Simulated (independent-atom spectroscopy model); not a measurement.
**Angle-resolved photoemission from 11 nm TaN on MgO**

Simulated: angle-resolved photoelectron peak ratio of a uniform film on a substrate, with effective attenuation lengths from TPP-2M inelastic mean free paths (nominal band gaps) corrected for elastic scattering by the single-scattering albedo, Dirac-Hartree-Slater cross sections, magic-angle geometry in the dipole approximation. Angles are from the surface normal. Film TaN (13.7 g/cm³) on MgO (3.58 g/cm³), photon energy 5414.7 eV, peaks Ta 3d5/2 (film) and Mg 1s (substrate).

Attenuation lengths: 3.49 nm for the film peak in the film, 3.85 nm for the substrate peak in the film and 7.19 nm in the substrate.

The ratio is R = R∞·[1 − exp(−d/(L_f cos θ))]/exp(−d/(L_s cos θ)), with L_f and L_s the first two lengths and R∞ = 2.374 the ratio of the bulk signals, which holds the third.

| emission angle (°) | film/substrate ratio |
| --- | --- |
| 0 | 39.5 |
| 10 | 41.4 |
| 20 | 47.9 |
| 30 | 62.6 |
| 40 | 97.2 |
| 45 | 133 |
| 50 | 201 |
